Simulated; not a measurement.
CuI (CsCl type, Pm-3m) under volume change, PBEsol in a plane-wave PAW code, scaled uniformly.

| V (Å³/atom) | E − E(relaxed) (meV/atom) | P (GPa) |
|---|---|---|
| 20.172 | 30.3 | 5.41 |
| 20.837 | 12.8 | 3.17 |
| 21.502 | 3.2 | 1.52 |
| 22.167 | 0.0 | 0.00 |
| 22.832 | 2.9 | -1.33 |
| 23.497 | 10.6 | -2.35 |
| 24.162 | 22.1 | -3.17 |

Problem. What does a third-order Birch–Murnaghan fit give for V₀, B₀ and B′?

Solution. V₀ = 22.15 Å³/atom, B₀ = 45.6 GPa, B′ = 5.0.

The start of the workflow was typed in or built on a structure type; neither database checked (COD, Materials Project) lists it. It is not the phase usual at ambient conditions (space group No. 216). The cell was relaxed with PBEsol under the symmetry of its start. At this level the phase is dynamically unstable (imaginary phonons). The workflow began spin-polarised and lost its moments. Its formation energy is positive at this level, so the cell may be metastable or incomplete. Spin–orbit coupling is left out wherever it is not named.

Potentials: the earlier of the program's two PAW sets. The files were generated under PBE; for other functionals the program regenerates the frozen cores, and for LDA and PBEsol the local potential too.
